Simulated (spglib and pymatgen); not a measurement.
Space group I4/mmm (No. 139); a = b = 4.1036 Å, c = 9.6519 Å, α = β = γ = 90.00°

```csv
atom,site,symmetry,x,y,z
La,2a,4/mmm,0.0000,0.0000,0.0000
Si,4e,4mm,0.0000,0.0000,0.3649
Ni,4d,-4m2,0.0000,0.5000,0.2500
```

Q: Which reflections appear in the electron diffraction pattern down [101]?

A: one of each Friedel pair, out to 0.97 1/Å (kinematic intensities, thin crystal, no double diffraction; above 0.5 % of the strongest):

| hkl | g (1/Å) | d (Å) | I (%) |
|---|---|---|---|
| 1 0 -1 | 0.265 | 3.776 | 9.6 |
| 020 | 0.487 | 2.052 | 100 |
| 1 2 -1 | 0.555 | 1.803 | 3.3 |
| 1 -2 -1 | 0.555 | 1.803 | 3.3 |
| 3 0 -3 | 0.794 | 1.259 | 10 |
| 3 2 -3 | 0.932 | 1.073 | 6.8 |
| 3 -2 -3 | 0.932 | 1.073 | 6.8 |
| 040 | 0.975 | 1.026 | 20 |

Structure: Materials Project mp-5898, relaxed with DFT. Worked out with spglib and pymatgen to 0.01 Å.
